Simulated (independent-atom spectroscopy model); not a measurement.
# NaGdGeO₄: electron backscattering and penetration

Material: NaGdGeO₄, density 5.108 g/cm³ (from a DFT-relaxed cell). Monte Carlo simulation with 6000 electron tracks, free-atom Dirac elastic cross sections and the Joy-Luo stopping power; no straggling, secondaries or channelling.

Beam tilt 0° from the normal.

```tsv
beam (keV)	backscatter coefficient	mean exit energy / beam energy	depth holding 99 % of tracks (nm)	median deposition depth (nm)	radius holding 90 % of exits (nm)
3	0.31	0.69	95	29	47
20	0.34	0.71	1800	550	1000
30	0.33	0.71	3500	1100	2000
```

Run: 1.5 s of CPU time on 1 thread of Intel(R) Xeon(R) Processor @ 2.60GHz (shared host), peak memory 0.87 GiB.
